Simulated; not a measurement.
The start is a relaxed FeCo cell, doubled along one cell vector, shaken by Gaussian noise of σ = 0.08 Å a coordinate. Cell shape, volume and atoms are optimised at zero target pressure with PBE (plane waves to 420 eV, PAW, scalar-relativistic). The first steps use a coarse 6×11×11 k-mesh.

Starting cell:
```
CELL_PARAMETERS angstrom
      5.68987     0.00000     0.00000
      0.00000     2.84493     0.00000
      0.00000     0.00000     2.84493
ATOMIC_POSITIONS crystal
  Fe 0.25496 0.54026 0.49900
  Fe 0.76094 0.46420 0.51192
  Co 0.99327 0.00710 0.01958
  Co 0.49610 0.96360 0.04211
```
Spin-polarised start, with parallel moments on Fe, Co.

What pressure does the first self-consistent step give?

+2.0 GPa (positive: the cell is compressed).

By how much does the energy per atom fall from start to end?

0.06 eV/atom.

Does it find its way back to the structure it was made from?

It relaxes back to the parent, Pm-3m (No. 221).

How do the shortest distances between atoms change?

The closest pairs of elements (up to four, under 3.6 Å), start → end: Co–Fe 2.24 → 2.46 Å; Fe–Fe 2.82 → 2.84 Å; Co–Co 2.83 → 2.84 Å.

Is the relaxed structure metallic? Give its gap.

No gap (metallic).

What magnetic moments remain?

Net 2.27 μB/atom, ferromagnetic.

Final values are on a 16×16×16 k-mesh of the relaxed cell. Spin state reached: ferromagnetic (net 2.27 μB/atom), from parallel starting moments; other spin orders were not run from this start.
